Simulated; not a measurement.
**Bi2Te3: do the settings matter for the field gradients?**

This input was run with an electronic-structure code:

```yaml
crystal:
  lattice:
    - [2.193, 1.2661291403, 10.1656666667]
    - [-2.193, 1.2661291403, 10.1656666667]
    - [0.0, -2.5322582807, 10.1656666667]
  atoms:
    - { symbol: Bi, position: [0.4, 0.4, 0.4] }
    - { symbol: Bi, position: [0.6, 0.6, 0.6] }
    - { symbol: Te, position: [0.0, 0.0, 0.0] }
    - { symbol: Te, position: [0.2095, 0.2095, 0.2095] }
    - { symbol: Te, position: [0.7905, 0.7905, 0.7905] }
kpoints:
  mp_grid: { grid: [12, 12, 12] }
scf:
  occupations: { method: fermi_dirac, width: 0.02 }
  n_extra_bands: 2
  lower_state_search: standard
hamiltonian:
  xc: pbe
  pseudopotentials: { kind: paw }
output:
  forces: true
  stress: true
  populations: true
  efg: { quadrupole_moments_barn: { Bi: -0.516 }, contact_densities: true }
```

```sh
dft run input.yaml --threads 1 --pin off --max-ram 3072MiB --backend cpu --events-out ev --progress --plain --runs-dir out
```

It converged. Of its output the block on the nuclei alone is shown, without the SCF iterations, energies, forces and stress (one atom of each set):

```
--- PAW observables at the nuclei: V_zz in 10²¹ V/m², potentials from the cell's mean, atoms counted from 1 ---
  atom   1  Bi V_zz =    +3.033145   η = 0.0000   by run symmetry: allowed   C_q = -37.8440 MHz
            electrostatic potential = -17828.960482 V   contact ρ = 17906604.064874 e/Å³
  atom   3  Te V_zz =    +9.930462   η = 0.0000   by run symmetry: allowed
            electrostatic potential = -8649.150405 V   contact ρ = 1468741.702573 e/Å³
  atom   4  Te V_zz =    +0.309521   η = 0.0000   by run symmetry: allowed
            electrostatic potential = -8648.966318 V   contact ρ = 1468759.147482 e/Å³
```

(1) Can these gradients be trusted, and how do they compare with a run on standard settings?

Results:

(1) They agree with the standard run. Against the standard input the change is `scf.n_extra_bands`: not typed → 2; `scf.lower_state_search`: not typed → standard. A site carries the number of its first atom; V_zz in 10²¹ V/m².

| site | atom | V_zz standard | η standard | V_zz here | η here |
| --- | --- | --- | --- | --- | --- |
| Bi | 1 | 3.03 | 0.00 | 3.03 | 0.00 |
| Te3 | 3 | 9.93 | 0.00 | 9.93 | 0.00 |
| Te4 | 4 | 0.31 | 0.00 | 0.31 | 0.00 |

All printed values agree. SCF iterations: 7 and 7.

On the reference run: The values hang on the deposited positions: relaxing the atoms moves V_zz on Te4 from 0.31 to -0.19. Spin–orbit coupling is left out, which by the program's warning shifts gradients at and beside heavy atoms such as Bi by some per cent, and by up to a factor of two. With a gap of 0.3 eV on this mesh, the gradients can still move by some per cent as the k-mesh gets denser.

Time and hardware: 3 timed runs behind this (inputs of 5 atoms) took 88 s to 3.2 min of wall time each, on one thread of Intel Xeon Platinum 8259CL (Skylake/Cascade Lake). The hosts were shared, so the times are rough. The program was a development build.
